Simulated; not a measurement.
Here is the system:

NaNiO$_{2}$:
```cif
data_NaNiO2
_chemical_formula_sum 'Na1 Ni1 O2'
_space_group_name_H-M_alt 'P 1'
_space_group_IT_number 1
_cell_length_a 3.01757
_cell_length_b 3.01757
_cell_length_c 5.55365
_cell_angle_alpha 71.657
_cell_angle_beta 108.343
_cell_angle_gamma 124.215
loop_
_space_group_symop_operation_xyz
  'x, y, z'
loop_
_atom_site_label
_atom_site_type_symbol
_atom_site_fract_x
_atom_site_fract_y
_atom_site_fract_z
_atom_site_occupancy
Na1 Na 0.50000 0.50000 0.50000 1
Ni1 Ni 0.00000 0.00000 0.00000 1
O1 O 0.28648 0.71352 0.80362 1
O2 O 0.71352 0.28648 0.19638 1
```
The run is spin-polarised.

This is the r²SCAN-relaxed structure.

Q: All from r²SCAN in a plane-wave PAW code, unless another level is named. Predict the Bader charges.

A: Na +0.86, Ni +1.41, O -1.13 e.

Space group C2/m. The first step of the workflow began from a Materials Project structure, measured or hypothetical; the Crystallography Open Database files this formula in space group No. 12, but the cells were not matched. Its standing as an ambient phase is unchecked. The r²SCAN relaxation kept the symmetry of its start; its stability against distortions is not shown here. Magnetic state: ferromagnetic, chosen from 4 collinear starts compared on coarse meshes (ties went to the first, and starts can fall back to one state), not a proven ground state. Other orbital occupations within this spin state were not tried. No Hubbard U is applied.

Potentials: the later of the program's two PAW sets.
